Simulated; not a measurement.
LiOsO$_{3}$:
```xyz
10
Lattice="2.5183 1.4540 4.4088 -2.5183 1.4540 4.4088 0.0000 -2.9079 4.4088" Properties=species:S:1:pos:R:3 pbc="T T T"
Li     0.0000     0.0000     9.4667
Li     0.0000     0.0000     2.8535
Os     0.0000     0.0000     6.6103
Os     0.0000     0.0000    13.2234
O      0.6509    -1.4689     5.5402
O      0.9466     1.2981     5.5402
O     -1.5975     0.1707     5.5402
O     -0.9208    -1.2832     7.7446
O      1.5717    -0.1558     7.7446
O     -0.6509     1.4390     7.7446
```
The run is spin-polarised; directions of the spins, atom by atom: 0 0 ↓ ↑ 0 0 0 0 0 0.

Relaxed with PBEsol. Special points in fractions of this cell's reciprocal vectors: Γ (0.000, 0.000, 0.000); T (0.500, 0.500, 0.500); H2 (0.761, 0.239, 0.500); H0 (0.500, -0.239, 0.239); L (0.500, 0.000, 0.000); S0 (0.370, -0.370, 0.000); S2 (0.630, 0.000, 0.370); F (0.500, 0.000, 0.500).

List the band energies nearest the Fermi level at these points for DFT-PBEsol with PAW potentials.

In eV from the Fermi level; about four levels below and three above (degenerate sets whole), none deeper than 8.9 eV; points with the same levels are listed once.

```csv
k,below,above
Γ ↑,-2.60 -2.11 -2.11 -1.80,0.22 0.22 1.29
T ↑,-2.97 -2.97 -2.94 -2.94 -0.29,0.04 0.04 0.15
H2 ↑,-3.06 -0.78 -0.66 -0.35,0.09 0.94 1.01
L ↑,-2.83 -2.82 -0.47 -0.32,0.05 0.13 0.18
S0 ↑,-2.84 -1.27 -0.60 -0.30,0.31 0.85 1.02
F ↑,-2.85 -2.26 -0.80 -0.55,0.44 0.97 1.12
```

Space group R3c. The first step of the workflow began from a Materials Project structure, measured or hypothetical; the Crystallography Open Database copy checked does not list it. Its standing as an ambient phase is unchecked. Symmetry was held in the PBEsol relaxation, as lowered by the spin order; whether a distortion lowers the energy is not shown. The final state is antiferromagnetic, chosen from 5 collinear starts compared on coarse meshes (ties went to the first, and starts can fall back to one state), not a proven ground state. No Hubbard U is applied. Point labels and valley counts follow the cell and symmetry of the run, lower than the named group. Spin–orbit coupling is left out wherever it is not named.

Potentials: the earlier of the program's two PAW sets. The files were generated under PBE; for other functionals the program regenerates the frozen cores, and for LDA and PBEsol the local potential too.
